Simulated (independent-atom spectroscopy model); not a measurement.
Angle-resolved photoemission from 0.57 nm TiO₂ on Si

Simulated: angle-resolved photoelectron peak ratio of a uniform film on a substrate, with effective attenuation lengths from TPP-2M inelastic mean free paths (nominal band gaps) corrected for elastic scattering by the single-scattering albedo, Dirac-Hartree-Slater cross sections, magic-angle geometry in the dipole approximation. Angles are from the surface normal. Film TiO₂ (4.16 g/cm³) on Si (2.33 g/cm³), photon energy 1486.7 eV, peaks O 1s (film) and Si 2s (substrate).

Attenuation lengths: 1.75 nm for the film peak in the film, 2.33 nm for the substrate peak in the film and 2.75 nm in the substrate.

The ratio is R = R∞·[1 − exp(−d/(L_f cos θ))]/exp(−d/(L_s cos θ)), with L_f and L_s the first two lengths and R∞ = 2.430 the ratio of the bulk signals, which holds the third.

| emission angle (°) | film/substrate ratio |
| --- | --- |
| 0 | 0.864 |
| 10 | 0.879 |
| 20 | 0.925 |
| 30 | 1.01 |
| 40 | 1.16 |
| 45 | 1.27 |
| 50 | 1.42 |
| 55 | 1.61 |
